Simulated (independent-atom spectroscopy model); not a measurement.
**Data sheet for Nb₂PdS₆ from an independent-atom model**

Density 4.356 g/cm³ (from a DFT-relaxed cell); formula mass 485 g/mol; mass fractions Nb 38.3 %, Pd 22.0 %, S 39.7 %.

**Electron backscattering and penetration.** Simulated by single-scattering Monte Carlo in a thick homogeneous target (6000 tracks per energy, so values carry statistical noise): Dirac partial-wave elastic cross sections of free atoms and continuous slowing down by the Joy-Luo formula, without straggling or secondary electrons. Tracks are followed down to 3 % of the beam energy or 100 eV, whichever is larger.

Beam tilt 70° from the normal.

| beam (keV) | backscatter coefficient | mean exit energy / beam energy | depth holding 99 % of tracks (nm) | median deposition depth (nm) | radius holding 90 % of exits (nm) |
| --- | --- | --- | --- | --- | --- |
| 5 | 0.56 | 0.79 | 190 | 44 | 120 |
| 10 | 0.58 | 0.81 | 580 | 140 | 360 |
| 20 | 0.58 | 0.82 | 1800 | 450 | 1100 |

**Microprobe k-ratios.** k-ratios are calculated against notional pure-element standards by Monte Carlo with 8000 tracks; absorption is included, secondary fluorescence is not, and H to Be give no line.

Beam 10 keV at normal incidence, take-off angle 40°.

```tsv
line	mass share (%)	k-ratio	k / mass fraction	escaping fraction	mean depth (nm)
Nb Lα	38.3	0.353	0.92	0.92	190
Pd Lα	22.0	0.172	0.78	0.84	170
S Kα	39.7	0.438	1.10	0.94	180
```

Run times: of two timed runs behind this (inputs of 9 atoms), the shorter took 0.48 s of wall time and the longer 1 s, on one thread of Intel Xeon at 2.6 GHz (Ice Lake). The hosts were shared, so the times are rough.
